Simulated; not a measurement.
CdTe (rock salt, Fm-3m), PBE in a plane-wave PAW code, all energies at zero smearing, with the estimated change up to a 700 eV cutoff added, with one set of potentials and settings (totals compare only within such a set). Cell of 2 atoms (1 Cd, 1 Te): -15234.983 eV.

| element | reference phase | E (eV/atom) |
|---|---|---|
| Cd | P6_3/mmc, 2 atoms in the cell | -8254.4547 |
| Te | P3_221, 3 atoms in the cell | -6979.9590 |

Formation energy per atom, worked out: (-15234.983 − 1×(-8254.4547) − 1×(-6979.9590))/2 = -0.284 eV/atom (-27 kJ per mol of atoms), at 0 K, without zero-point energy or fitted corrections.

This is a known high-pressure phase of the composition, computed here at zero pressure and temperature. The cell was relaxed with PBE under the symmetry of its start; whether a distortion lowers the energy is not shown. The references are the lowest solids computed at this level, not always the standard phases. Scalar-relativistic: spin–orbit coupling is off unless named, which matters more the heavier the elements.

Potentials: the later of the program's two PAW sets.
